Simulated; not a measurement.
Problem. CoCl2 in space group R-3m (No. 166; Co on 3a, Cl on 6c) is relaxed with plane-wave PAW r²SCAN+D4. What lattice parameters of the conventional cell result?

Solution. a = 3.535 Å, c = 17.353 Å.

Problem. Give the free coordinates with the occupied sites.

Solution. In one choice of origin and axes:

```json
[
 {"atom": "Co", "site": "3a", "symmetry": "-3m", "x": "0.0000", "y": "0.0000", "z": "0.0000"},
 {"atom": "Cl", "site": "6c", "symmetry": "3m", "x": "0.0000", "y": "0.0000", "z": "0.2572"}
]
```

Problem. Is it a metal or does it have a gap at this level?

Solution. A gap of 1.53 eV, indirect.

The workflow started from a Materials Project entry (that database holds measured and hypothetical structures alike); the Crystallography Open Database files this formula in space group No. 166, but the cells were not matched. Its standing as an ambient phase is unchecked. The r²SCAN+D4 relaxation kept the symmetry of its start; whether a distortion lowers the energy is not shown. Magnetic state: ferromagnetic, the only order run, not a proven ground state. The cell computed holds one magnetic atom, so no antiferromagnetic order was within reach. Other orbital occupations within this spin state were not tried. No Hubbard U is applied.

Potentials: the later of the program's two PAW sets.
